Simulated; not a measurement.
BaTiNOF in space group Pmmm (No. 47; Pearson symbol oP5), a = 3.9767 Å, b = 4.0234 Å, c = 4.1124 Å, α = 90.00°, β = 90.00°, γ = 90.00°.

Relaxed with PBEsol. DFT-PBEsol with PAW potentials gives a gap of 0.10 eV.

Task: What gap does HSE06 give on the same cell (PAW)?

Result: 1.16 eV, 1.06 eV more. The hybrid was solved on a coarser mesh and at special points; the gap given is the minimum over both.

```tsv
k	v1 PBEsol	c1 PBEsol	v1 HSE06	c1 HSE06
Γ	0.00	0.10	0.00	1.16
X	-1.91	0.27	[?]	[?]
Z	-0.09	0.75	-0.35	1.60
U	-2.07	0.98	[?]	[?]
Y	-0.58	0.46	[?]	[?]
S	-0.15	1.92	-0.33	3.21
T	-0.27	1.18	-0.30	2.07
R	-0.01	2.22	[?]	[?]
```

Task: Top valence (v1) and lowest conduction level (c1) in eV from each method's valence maximum (which need not be a listed point): supply the withheld HSE06 values.

Result: 
- X, v1 HSE06: -2.11
- X, c1 HSE06: 1.43
- U, v1 HSE06: -2.33
- U, c1 HSE06: 2.16
- Y, v1 HSE06: -0.90
- Y, c1 HSE06: 1.33
- R, v1 HSE06: -0.14
- R, c1 HSE06: 3.56

Cost on shared cores: the PBEsol run (SCF on a 7×7×7 mesh, then bands and DOS) roughly 30 core-seconds, the HSE06 run (SCF on 4×4×4, then a few points) roughly 100 core-seconds; the tasks are unlike.

The start of the workflow was typed in or built on a structure type; neither database checked (COD, Materials Project) lists it. Its standing as an ambient phase is unchecked. The PBEsol relaxation kept the symmetry of its start. At this level the phase is dynamically unstable (imaginary phonons). The workflow began spin-polarised and lost its moments. Spin–orbit coupling is left out wherever it is not named.

Potentials: the earlier of the program's two PAW sets. The files were generated under PBE; for other functionals the program regenerates the frozen cores, and for LDA and PBEsol the local potential too.
